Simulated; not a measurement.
Consider the following.

Co2Si:
```
CELL_PARAMETERS angstrom
      4.85316     0.00000     0.00000
      0.00000     3.70354     0.00000
      0.00000     0.00000     6.96441
ATOMIC_POSITIONS crystal
  Co 0.82745 0.75000 0.56344
  Co 0.17255 0.25000 0.43656
  Co 0.67255 0.25000 0.06344
  Co 0.32745 0.75000 0.93656
  Co 0.53539 0.25000 0.72114
  Co 0.46461 0.75000 0.27886
  Co 0.96461 0.75000 0.22114
  Co 0.03539 0.25000 0.77886
  Si 0.20094 0.25000 0.10377
  Si 0.79906 0.75000 0.89623
  Si 0.29906 0.75000 0.60377
  Si 0.70094 0.25000 0.39623
```
The run is spin-polarised; directions of the spins, atom by atom: ↑ ↑ ↑ ↑ ↑ ↑ ↑ ↑ 0 0 0 0.

This is the r²SCAN-relaxed structure.

**Question.** All from DFT-r²SCAN with PAW potentials, unless another level is named. Predict the electronic character.

**Answer.** metallic (no gap).

**Question.** Give the density of states at the Fermi level.

**Answer.** 0.42 states/eV per atom (mean over ±0.08 eV).

**Question.** Give the formation energy from the elements (no fitted shifts).

**Answer.** -0.32 eV/atom.

Space group Pnma. Symmetry was held in the r²SCAN relaxation. Magnetic state: ferromagnetic, chosen from 4 collinear starts compared on coarse meshes (ties went to the first, and starts can fall back to one state), not a proven ground state. Other orbital occupations within this spin state were not tried. The references are the lowest solids computed at this level, not always the standard phases.

Potentials: the earlier of the program's two PAW sets. The files were generated under PBE; for other functionals the program regenerates the frozen cores, and for LDA and PBEsol the local potential too.
